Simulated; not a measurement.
Ca₃BiN:
```
CELL_PARAMETERS angstrom
      4.91170     0.00000     0.00000
      0.00000     4.91170     0.00000
      0.00000     0.00000     4.91170
ATOMIC_POSITIONS crystal
  N  0.50000 0.50000 0.50000
  Bi 0.00000 0.00000 0.00000
  Ca 0.00000 0.50000 0.50000
  Ca 0.50000 0.00000 0.50000
  Ca 0.50000 0.50000 0.00000
```

Relaxed with DFT-PBE with PAW potentials. Indices refer to the conventional cell of Pm-3m, a = b = c = 4.912 Å, α = β = γ = 90.00°.

Problem. Simulate the powder diffraction pattern (Cu Kα, λ = 1.54184 Å; lines above 1 %) up to 2θ = 90°.

Solution. Simulated powder pattern, Cu Kα, λ = 1.54184 Å (kinematic, ideal powder, no thermal factors, no anomalous dispersion; the 30 strongest lines at most, above 1 %, up to 2θ = 90°):

```
2θ (°)  d (Å)  I/Imax (%)          hkl
------  -----  ----------  -----------
18.06   4.912          58        (100)
25.65   3.473          77        (110)
31.55   2.836         100        (111)
36.59   2.456          59        (200)
41.09   2.197          34        (210)
45.22   2.005          35        (211)
52.71   1.737          40        (220)
56.18   1.637          18  (221)+(300)
59.52   1.553          16        (310)
62.74   1.481          41        (311)
65.87   1.418          13        (222)
68.93   1.362         8.5        (320)
71.93   1.313          19        (321)
77.78   1.228         6.2        (400)
80.65   1.191          12  (410)+(322)
83.50   1.158         9.8  (411)+(330)
86.34   1.127          17        (331)
89.16   1.098          18        (420)
```

The workflow started from an entry of the Crystallography Open Database (COD). Its standing as an ambient phase is unchecked. The PBE relaxation kept the symmetry of its start; whether a distortion lowers the energy is not shown. Spin–orbit coupling is left out wherever it is not named.

Potentials: the later of the program's two PAW sets.
